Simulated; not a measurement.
LaGa₂:
```
LaGa2
1.0
    4.33232     0.00000     0.00000
   -2.16616     3.75190     0.00000
    0.00000     0.00000     4.45946
La Ga
1 2
Direct
  0.00000   0.00000   0.00000
  0.33333   0.66667   0.50000
  0.66667   0.33333   0.50000
```

Relaxed with PBE.

Decompose the optical modes at the zone centre into irreducible representations, and say which are infrared and Raman allowed.

Point group 6/mmm: Γ_opt = A2u + B1g + E1u + E2g. Infrared: A2u, E1u. Raman: E2g.

Assign frequencies (DFPT, the unnamed program at the PBE level (PAW)).

B1g 41, A2u 111, E1u 118, E2g 238 cm⁻¹.

Subscripts of B labels follow the axes of the standard setting.

Space group P6/mmm. The first step of the workflow began from a Materials Project structure, measured or hypothetical; the Crystallography Open Database files this formula in space group No. 191, but the cells were not matched. Its standing as an ambient phase is unchecked. The cell was relaxed with PBE under the symmetry of its start; of distortions, only those at the zone centre were tested. As this level gives no gap, phonon frequencies hold no LO–TO term and depend on the k-mesh and smearing (Fermi–Dirac, 0.1 eV here). Spin–orbit coupling is left out wherever it is not named.

Potentials: the later of the program's two PAW sets.
